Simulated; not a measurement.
Candidates compared on computed values. The figure of merit zT = S²σT/(κ_e + κ_L) asks for a large power factor and a small lattice thermal conductivity.

The reference row is Si. n-type doping of 1e19 cm⁻³, T = 300 K, cubic crystals. Assumed for all rows: τ = 20 fs, κ_L = 2 times the amorphous limit, Lorenz number 2.0×10⁻⁸ WΩ/K².

Computed with a plane-wave PAW program. gap, Seebeck coefficient, power factor at 10 fs: PBEsol, rigid bands, constant relaxation time, 300 K; conductivity mass, dilute limit: PBEsol, conductivity mass at 300 K from full bands, harmonic mean over directions; summed sound speed, volume per atom: r²SCAN, elastic tensor and relaxed cell. Band-transport values of all rows: cell and atoms relaxed with PBEsol.

Runs started from generated or typed cells of the structure named: Si (for some of its values); AlP (for some of its values). Spin–orbit coupling is left out unless named; in separate runs it moves the gap by AgBr −0.08 eV (r²SCAN); it moves the gap of AgCl, SrO, CdF2 by under 0.05 eV.

| crystal | E_g (eV) | S (μV/K) | power factor at 10 fs (μW/(cm·K²)) | conductivity mass, dilute limit (mₑ) | v_l + 2v_t (km/s) | V (Å³/atom) |
|---|---|---|---|---|---|---|
| AgCl (rock salt) | 0.73 | −140 | 2.10 | 0.26 | 5.8 | 21.31 |
| LiH (rock salt) | 2.73 | −298 | 9.03 | 0.28 | 25.5 | 8.03 |
| Si (diamond type), reference | 0.46 | −309 | 9.45 | – | 19.9 | 20.17 |
| AgBr (rock salt) | 0.50 | −109 | 1.74 | – | 5.5 | 24.20 |
| SrO (rock salt) | 3.20 | −319 | 5.62 | 0.51 | 12.8 | 17.17 |
| CdF2 (fluorite) | 2.95 | −181 | 2.39 | 0.38 | 9.6 | 13.04 |
| AlP (zinc blende) | 1.45 | −262 | 5.79 | 0.33 | 17.6 | 20.56 |

Model: power factor = value at 10 fs × τ/10 fs; σ = power factor/S²; κ = 2 × 0.5567 (v_l + 2v_t)/V^(2/3) + LσT, with LσT = 6.0×10⁻⁴ σ; zT = 0.03 × power factor/κ in these units.

Task: From the table, find power factor, σ, κ and zT for SrO.

Result: 
- power factor: 5.62 × 20/10 = 11.24 μW/(cm·K²)
- σ = 10⁶ × 11.24/(−319)² = 110 S/cm
- κ = 2 × 0.5567 × 12.8/17.17^(2/3) + 6.0×10⁻⁴ × 110 = 2.207 W/(m·K)
- zT = 0.03 × 11.24/2.207 = 0.15

Task: Rank all rows by zT, highest first.

Result: The same steps for every row:

| crystal | power factor (μW/(cm·K²)) | σ (S/cm) | κ total (W/(m·K)) | zT |
|---|---|---|---|---|
| AgCl (rock salt) | 4.200 | 214.3 | 0.969 | 0.13 |
| LiH (rock salt) | 18.06 | 203.4 | 7.202 | 0.075 |
| Si (diamond type), reference | 18.90 | 197.9 | 3.109 | 0.18 |
| AgBr (rock salt) | 3.480 | 292.9 | 0.908 | 0.11 |
| SrO (rock salt) | 11.24 | 110 | 2.207 | 0.15 |
| CdF2 (fluorite) | 4.780 | 145.9 | 2.017 | 0.071 |
| AlP (zinc blende) | 11.58 | 168.7 | 2.712 | 0.13 |

Ranking by zT, highest first: Si (0.18 ± 0.032) ≈ SrO (0.15 ± 0.027) ≈ AgCl (0.13 ± 0.022) ≈ AlP (0.13 ± 0.023) ≈ AgBr (0.11 ± 0.018), LiH (0.075 ± 0.014) ≈ CdF2 (0.071 ± 0.013). The ± follows from allowances picked for this note (Seebeck coefficient 5 %, power factor at 10 fs 15 %, summed sound speed 3 %, volume per atom 1 %, 10 % for the model), carried to first order and added in quadrature; ≈ joins neighbours closer than their two ± added in quadrature. On this figure 0 of 6 candidates do clearly better than the reference.

τ and κ_L are assumptions, so zT ranks band structures and softness and predicts no measured value: such a κ_L supposes heavy alloying or nanostructuring, and stiff single crystals conduct many times more. Whether the doping can be reached is untested. Where several phases of a formula are at hand, those over 0.1 eV/atom above the lowest were not drawn (by r²SCAN where it compared them, else by the largest value; a layered or molecular lowest phase counts only with a dispersion term); other phases could lie lower still. Rows were sampled with a lean to familiar crystals, related or not, whatever their agreement with measurement; tables with many equal figures were not kept. Limits of the draw: cubic crystals, gap of 0.15 to 3.5 eV, |S| over 40 μV/K, heavy elements only with spin–orbit coupling; no unfamiliar magnets, and cubic perovskites only if shown or known to be stable. As a rule kept out of such tables: 4f compounds, open-shell compounds run without a Hubbard term, cells found unstable in the tests at hand, cells close to a higher symmetry, and runs set to a pressure or over 12 % in volume from the crystal's fullest run. A dash marks a value that is not given here.
